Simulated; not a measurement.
Here is the system:

TePb:
```yaml
crystal:
  lattice:
    - [0.00000, 3.25902, 3.25902]
    - [3.25902, 0.00000, 3.25902]
    - [3.25902, 3.25902, 0.00000]
  atoms:
    - { symbol: Te, position: [0.00000, 0.00000, 0.00000] }
    - { symbol: Pb, position: [0.50000, 0.50000, 0.50000] }
```

This is the HSE06-relaxed structure.

### Question
All from DFT-HSE06 with PAW potentials, unless another level is named. Estimate the band gap.

### Answer
1.18 eV (direct).

### Question
Next, the valence-band maximum?

### Answer
at L.

Space group Fm-3m (rock salt). Symmetry was held in the HSE06 relaxation. The hybrid was solved on a coarse mesh, the path and, where they were found, the r²SCAN edge points; its band edges are the extreme levels among these. Scalar-relativistic: spin–orbit coupling is off unless named, which matters more the heavier the elements.

Potentials: the later of the program's two PAW sets.
